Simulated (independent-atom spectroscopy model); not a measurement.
Calculated thin-foil intensities (RBEB ionisation, xraylib yields and rates) for an ideal detector. Only a fixed set of main lines is modelled (Kα, Kβ; from Sc Lℓ, Lη, Lα, Lβ1-4,6,15, Lγ1-3; from Gd Mα and Mβ, which are rough), and Siegbahn partners within 80 eV are merged at their weighted mean. Lines under 0.5 % are left out. Conditions: 80 keV beam, spectrum up to 20 keV.

Q: Which composition gives this spectrum?

| energy (keV) | relative intensity |
| --- | --- |
| 0.525 | 62.3 |
| 1.645 | 100.0 |
| 1.699 | 29.5 |
| 6.960 | 2.1 |
| 7.893 | 45.5 |
| 8.905 | 3.6 |
| 9.023 | 19.0 |
| 9.163 | 4.6 |
| 9.346 | 7.9 |
| 10.516 | 3.5 |
| 10.866 | 2.1 |

In this model the signal per atom, relative to the largest, is 0.311 for the peak at 0.525, 1.00 for the peak at 1.645.

A. Hf₃O₂
B. Hf₂O
C. Hf₃O
D. HfO₂

A: D. Assignments: 0.525 O Kα1,2, 1.645 Hf Mα1,2, 1.699 Hf Mβ, 6.960 Hf Lℓ, 7.893 Hf Lα1,2, 8.905 Hf Lβ4, 9.023 Hf Lβ1, 9.163 Hf Lβ3, 9.346 Hf Lβ2,15, 10.516 Hf Lγ1, 10.866 Hf Lγ2,3. Intensity over signal per atom gives O 62.3/0.311 ≈ 200, Hf 100.0/1.00 ≈ 100, in the ratio 2 : 1.
